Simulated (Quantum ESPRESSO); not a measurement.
## Rb(BH)$_{6}$ (changed cell): field gradients at the nuclei

```xyz
26
Lattice="0.0000 5.5487 5.3855 5.3855 0.0000 5.3855 5.3855 5.5487 0.0000" Properties=species:S:1:pos:R:3 pbc="T T T"
Rb     8.0782     8.3230     8.0782
Rb     2.6927     2.7743     2.6927
B      4.4988     5.5487     1.4404
B      6.2721     5.5487     9.3305
B      6.2721     5.5487     1.4404
B      4.4988     5.5487     9.3305
B      1.4401     4.6628     5.3855
B      9.3308     6.4345     5.3855
B      1.4401     6.4345     5.3855
B      9.3308     4.6628     5.3855
B      5.3855     1.4379     4.4995
B      5.3855     9.6594     6.2714
B      5.3855     1.4379     6.2714
B      5.3855     9.6594     4.4995
H      6.8909     5.5487     2.4708
H      3.8800     5.5487     8.3001
H      3.8800     5.5487     2.4708
H      6.8909     5.5487     8.3001
H      2.4704     7.0562     5.3855
H      8.3005     4.0411     5.3855
H      2.4704     4.0411     5.3855
H      8.3005     7.0562     5.3855
H      5.3855     2.4698     6.8893
H      5.3855     8.6275     3.8816
H      5.3855     2.4698     3.8816
H      5.3855     8.6275     6.8893
```
The cell was made here from a computed Materials Project entry: strained by +2 % along the cube axis and by -1 % across it, atoms relaxed (PBE without dispersion, pw.x of a modified build of Quantum ESPRESSO, symmetry kept). The parent is Rb(BH)6 in Fm-3; whether this form has been observed was not checked. Stability against distortions was not tested.

Convention: |Vzz| is the largest principal value, η_Q = (Vxx − Vyy)/Vzz, |C_Q| = |eQVzz/h|. Cores are frozen. Against all-electron runs on small test molecules, this scheme's |Vzz| missed by +19 % on B, −3 to +1 % on H. The structure is static (0 K, no zero-point motion).

Quadrupole moments taken as inputs (sizes, barn, from the tables of PySCF and pymatgen): ⁸⁵Rb 0.276, ¹¹B 0.0406, ²H 0.00286.

**Question.** What do the calculations give at each independent site (field gradients by a PBE PAW density (pw.x of Quantum ESPRESSO, JTH datasets) with the all-electron reconstruction of Petrilli and co-workers, 30 Ha, k-mesh 4×4×4 through Γ)?

**Answer.** 
```json
[
 {"site": "Rb (atoms 1, 2)", "site symmetry": "222", "Vzz (10²¹ V/m²)": "under 0.2", "η_Q": "–", "∣C_Q∣ (MHz)": "under 1.3 (⁸⁵Rb)"},
 {"site": "B1 (atoms 3, 4, 5, 6)", "site symmetry": "m", "Vzz (10²¹ V/m²)": "-0.95", "η_Q": "0.05", "∣C_Q∣ (MHz)": "0.93 (¹¹B)"},
 {"site": "B2 (atoms 7, 8, 9, 10)", "site symmetry": "m", "Vzz (10²¹ V/m²)": "-0.90", "η_Q": "0.05", "∣C_Q∣ (MHz)": "0.88 (¹¹B)"},
 {"site": "B3 (atoms 11, 12, 13, 14)", "site symmetry": "m", "Vzz (10²¹ V/m²)": "-0.90", "η_Q": "0.06", "∣C_Q∣ (MHz)": "0.88 (¹¹B)"},
 {"site": "H1 (atoms 15, 16, 17, 18)", "site symmetry": "m", "Vzz (10²¹ V/m²)": "1.90", "η_Q": "0.05", "∣C_Q∣ (MHz)": "0.13 (²H)"},
 {"site": "H2 (atoms 19, 20, 21, 22)", "site symmetry": "m", "Vzz (10²¹ V/m²)": "1.90", "η_Q": "0.05", "∣C_Q∣ (MHz)": "0.13 (²H)"},
 {"site": "H3 (atoms 23, 24, 25, 26)", "site symmetry": "m", "Vzz (10²¹ V/m²)": "1.90", "η_Q": "0.06", "∣C_Q∣ (MHz)": "0.13 (²H)"}
]
```
